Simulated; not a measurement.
A starting guess for ScB2:

```yaml
crystal:
  lattice:
    - [-1.56608, 1.56608, 3.83305]
    - [1.56608, -1.56608, 3.83305]
    - [1.56608, 1.56608, -3.83305]
  atoms:
    - { symbol: Sc, position: [0.00000, 0.00000, 0.00000] }
    - { symbol: B, position: [0.33530, 0.33530, 0.00000] }
    - { symbol: B, position: [0.66470, 0.66470, 0.00000] }
```

Problem. What pressure and largest force component does PBE (plane waves, PAW) find here?

Solution. -4.1 GPa and 1.10 eV/Å.

Problem. Cell and atoms are relaxed under the start's symmetry. What changes?

Solution. The volume shrinks by 17.1 % and the energy changes by -666 meV/atom; space group I4/mmm. Structure at the end of this first relaxation, on a coarse k-mesh:
```yaml
crystal:
  lattice:
    - [-1.34587, 1.34587, 4.30088]
    - [1.34587, -1.34587, 4.30088]
    - [1.34587, 1.34587, -4.30088]
  atoms:
    - { symbol: Sc, position: [0.00000, 0.00000, 0.00000] }
    - { symbol: B, position: [0.28760, 0.28760, 0.00000] }
    - { symbol: B, position: [0.71240, 0.71240, 0.00000] }
```

The cell is a constructed one: a structure type filled with these elements; neither database checked (COD, Materials Project) lists it. COD files the formula under space group No. 191. Its standing as an ambient phase is unchecked. Symmetry was held in the PBE relaxation; whether a distortion lowers the energy is not shown. The run is not spin-polarised.

Potentials: the earlier of the program's two PAW sets.
